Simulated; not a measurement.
CdIn₂Se₄ in space group P-42m (No. 111; Cd on 1a, In on 2f, Se on 4n) at seven volumes, DFT-PBEsol with PAW potentials, shape and atoms relaxed at each. One row is withheld.

```csv
V (Å³/atom),P (GPa),gap on the k-mesh (eV)
25.685,3.92,0.96
26.531,2.36,0.94
27.378,1.07,0.91
28.225,0.00,0.88
29.072,?,?
29.918,-1.66,0.80
30.765,-2.31,0.75
```

Question: Fit the shown pressures and predict the withheld one.

Answer: P = (3/2)B₀(x^(7/2) − x^(5/2))[1 + (3/4)(B′ − 4)(x − 1)] with x = (V₀/V)^(2/3). Least squares on the six rows gives V₀ = 28.219 Å³/atom, B₀ = 33.0 GPa, B′ = 4.93. At V = 29.072, x = 0.9803 and P = -0.91 GPa. The run itself gave -0.90 GPa.

Question: Do the same for the gap.

Answer: A parabola in y = ln(V/V₀) gives E_g = 0.88 + (-1.2)y + (-4)y² eV; at y = 0.0298 that is 0.84 eV. The run gave 0.84 eV.

The first step of the workflow began from a Materials Project structure, measured or hypothetical; the Crystallography Open Database copy checked does not list it. With Cd and In taken as one species the cell has the higher symmetry P-43m, so it may be an ordered model of a mixed-site phase. Whether it is the stable phase at ambient conditions was not checked. The cell was relaxed with PBEsol under the symmetry of its start; its stability against distortions is not shown here. Spin–orbit coupling is left out wherever it is not named.

Potentials: the later of the program's two PAW sets.
